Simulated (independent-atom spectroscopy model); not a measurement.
## X-ray reflectivity of Ag / ZnSe / TiSi₂ / Al₂O₃

Simulated: specular X-ray reflectivity by Parratt recursion with Névot-Croce roughness and Henke factors; no beam divergence or background; θ is the grazing angle of incidence, not 2θ. Photon energy 8047.8 eV; layers from the top.

```tsv
layer	density (g/cm³)	thickness (nm)	roughness of its top (nm)
Ag	9.11	1.6	0.47
ZnSe	5.23	23.2	0.53
TiSi₂	3.78	13.3	0.47
Al₂O₃	3.95	substrate	0.35
```

| θ (°) | log₁₀ R |
| --- | --- |
| 0.08 | -0.02 |
| 0.11 | -0.02 |
| 0.14 | -0.03 |
| 0.17 | -0.04 |
| 0.2 | -0.04 |
| 0.23 | -0.06 |
| 0.26 | -0.07 |
| 0.29 | -0.14 |
| 0.32 | -0.37 |
| 0.35 | -1.00 |
| 0.38 | -0.97 |
| 0.41 | -1.14 |
| 0.44 | -1.37 |
| 0.47 | -1.58 |
| 0.5 | -1.55 |
| 0.53 | -1.54 |
| 0.56 | -1.72 |
| 0.59 | -1.94 |
| 0.62 | -1.95 |
| 0.65 | -1.93 |
| 0.68 | -1.99 |
| 0.71 | -2.08 |
| 0.74 | -2.19 |
| 0.77 | -2.31 |
| 0.8 | -2.32 |
| 0.83 | -2.28 |
| 0.86 | -2.33 |
| 0.89 | -2.48 |
| 0.92 | -2.59 |
| 0.95 | -2.59 |
| 0.98 | -2.60 |
| 1.01 | -2.64 |
| 1.04 | -2.69 |
| 1.07 | -2.78 |
| 1.1 | -2.90 |
| 1.13 | -2.94 |
| 1.16 | -2.90 |
| 1.19 | -2.92 |
| 1.22 | -3.03 |
| 1.25 | -3.15 |
| 1.28 | -3.20 |
| 1.31 | -3.21 |
| 1.34 | -3.24 |
| 1.37 | -3.27 |
| 1.4 | -3.33 |
| 1.43 | -3.45 |
| 1.46 | -3.56 |
| 1.49 | -3.56 |
| 1.52 | -3.53 |
| 1.55 | -3.59 |

The reflectivity stays below one half from 0.32° on. Away from its ends the grid shows 5 minima deeper than 0.02 in log₁₀ R, and log₁₀ R is -3.6 at 1.55°. Above the critical angle this step would barely resolve the fastest fringes.
